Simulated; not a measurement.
Co₂Si:
```xyz
12
Lattice="4.8532 0.0000 0.0000 0.0000 3.7035 0.0000 0.0000 0.0000 6.9644" Properties=species:S:1:pos:R:3 pbc="T T T"
Co     4.0158     2.7777     3.9240
Co     0.8374     0.9259     3.0404
Co     3.2640     0.9259     0.4418
Co     1.5892     2.7777     6.5226
Co     2.5983     0.9259     5.0223
Co     2.2549     2.7777     1.9421
Co     4.6814     2.7777     1.5401
Co     0.1717     0.9259     5.4243
Si     0.9752     0.9259     0.7227
Si     3.8780     2.7777     6.2417
Si     1.4514     2.7777     4.2049
Si     3.4018     0.9259     2.7595
```
The run is spin-polarised; directions of the spins, atom by atom: ↑ ↑ ↑ ↑ ↑ ↑ ↑ ↑ 0 0 0 0.

Relaxed with r²SCAN. Special points in fractions of this cell's reciprocal vectors: Γ (0.000, 0.000, 0.000); X (0.500, 0.000, 0.000); S (0.500, 0.500, 0.000); Y (0.000, 0.500, 0.000); Z (0.000, 0.000, 0.500); U (0.500, 0.000, 0.500); R (0.500, 0.500, 0.500); T (0.000, 0.500, 0.500).

**Question.** List the band energies nearest the Fermi level at these points for r²SCAN (plane waves, PAW).

**Answer.** In eV from the Fermi level; about four levels below and three above (degenerate sets whole), none deeper than 8.9 eV; points with the same levels are listed once.

| k | below | above |
|---|---|---|
| Γ ↑ | -0.71 -0.70 -0.61 -0.15 | 0.20 1.37 1.74 |
| X ↑ | -0.76 -0.76 -0.66 -0.66 | 1.90 1.90 2.96 2.96 |
| S ↑ | -0.38 -0.38 -0.38 -0.38 | 0.51 0.51 0.51 0.51 |
| Y ↑ | -0.69 -0.69 -0.63 -0.63 | 1.45 1.45 1.87 1.87 |
| Z ↑ | -0.50 -0.50 -0.08 -0.08 | 0.83 0.83 2.00 2.00 |
| U ↑ | -0.64 -0.64 -0.05 -0.05 | 0.69 0.69 2.52 2.52 |
| R ↑ | -0.37 -0.37 -0.37 -0.37 | 1.13 1.13 1.13 1.13 |
| T ↑ | -0.68 -0.68 -0.10 -0.10 | 0.17 0.17 2.21 2.21 |
| Γ ↓ | -0.55 -0.42 -0.37 -0.02 | 0.04 0.26 0.54 |
| X ↓ | -0.42 -0.42 -0.12 -0.12 | 0.46 0.46 0.58 0.58 |
| S ↓ | -0.03 -0.03 -0.03 -0.03 | 1.14 1.14 1.14 1.14 |
| Y ↓ | -0.45 -0.45 -0.41 -0.41 | 0.46 0.46 0.82 0.82 |
| Z ↓ | -0.39 -0.39 -0.31 -0.31 | 0.28 0.28 0.81 0.81 |
| U ↓ | -0.19 -0.19 -0.12 -0.12 | 0.22 0.22 1.07 1.07 |
| R ↓ | -0.12 -0.12 -0.12 -0.12 | 1.24 1.24 1.24 1.24 |
| T ↓ | -0.52 -0.52 -0.38 -0.38 | 0.57 0.57 0.76 0.76 |

Space group Pnma. Symmetry was held in the r²SCAN relaxation. Magnetic state: ferromagnetic, chosen from 4 collinear starts compared on coarse meshes (ties went to the first, and starts can fall back to one state), not a proven ground state. Other orbital occupations within this spin state were not tried.

Potentials: the earlier of the program's two PAW sets. The files were generated under PBE; for other functionals the program regenerates the frozen cores, and for LDA and PBEsol the local potential too.
